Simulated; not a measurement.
### Question
FeP$_{4}$ in space group C222_1 (No. 20; Fe on 4b, P on 8c, P on 8c) is relaxed with PBE (plane waves, PAW). What lattice parameters of the conventional cell result?

### Answer
a = 5.011 Å, b = 10.240 Å, c = 5.537 Å.

### Question
Give the free coordinates with the occupied sites.

### Answer
In one choice of origin and axes:

```json
[
 {"atom": "Fe", "site": "4b", "symmetry": ".2.", "x": "0.0000", "y": "0.1742", "z": "0.2500"},
 {"atom": "P", "site": "8c", "symmetry": "1", "x": "0.3199", "y": "0.3167", "z": "0.1322"},
 {"atom": "P", "site": "8c", "symmetry": "1", "x": "0.2877", "y": "0.0185", "z": "0.1984"}
]
```

### Question
Is it a metal or does it have a gap at this level?

### Answer
A gap of 0.81 eV, indirect.

The first step of the workflow began from a Materials Project structure, measured or hypothetical; the Crystallography Open Database files this formula in space group No. 20, but the cells were not matched. Whether it is the stable phase at ambient conditions was not checked. The cell was relaxed with PBE under the symmetry of its start; whether a distortion lowers the energy is not shown. No spin polarisation was allowed.

Potentials: the later of the program's two PAW sets.
